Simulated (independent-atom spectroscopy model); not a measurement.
Calculated thin-foil intensities (RBEB ionisation, xraylib yields and rates) for an ideal detector. Only a fixed set of main lines is modelled (Kα, Kβ; from Sc Lℓ, Lη, Lα, Lβ1-4,6,15, Lγ1-3; from Gd Mα and Mβ, which are rough), and Siegbahn partners within 80 eV are merged at their weighted mean. Lines under 0.5 % are left out. Conditions: 120 keV beam, spectrum up to 40 keV.

Question: Every element of the compound shows at least one peak. Which elements are present, and in what ratio?

| energy (keV) | relative intensity |
| --- | --- |
| 2.307 | 22.5 |
| 2.464 | 1.4 |
| 2.503 | 3.7 |
| 2.660 | 1.1 |
| 2.838 | 100.0 |
| 2.990 | 37.1 |
| 3.062 | 8.6 |
| 3.087 | 0.69 |
| 3.172 | 8.1 |
| 3.329 | 3.1 |
| 3.553 | 1.5 |
| 21.020 | 10.0 |
| 21.177 | 19.0 |
| 23.809 | 5.1 |
| 24.299 | 0.86 |

In this model the signal per atom, relative to the largest, is 0.901 for the peak at 2.307, 1.00 for the peak at 2.838.

Answer: Pd₄S. Assignments: 2.307 S Kα1,2, 2.464 S Kβ1,3, 2.503 Pd Lℓ, 2.660 Pd Lη, 2.838 Pd Lα1,2, 2.990 Pd Lβ1, 3.062 Pd Lβ3,4, 3.087 Pd Lβ6, 3.172 Pd Lβ2,15, 3.329 Pd Lγ1, 3.553 Pd Lγ2,3, 21.020 Pd Kα2, 21.177 Pd Kα1, 23.809 Pd Kβ1,3, 24.299 Pd Kβ2. Intensity over signal per atom gives S 22.5/0.901 ≈ 25, Pd 100.0/1.00 ≈ 100, in the ratio 1 : 4.
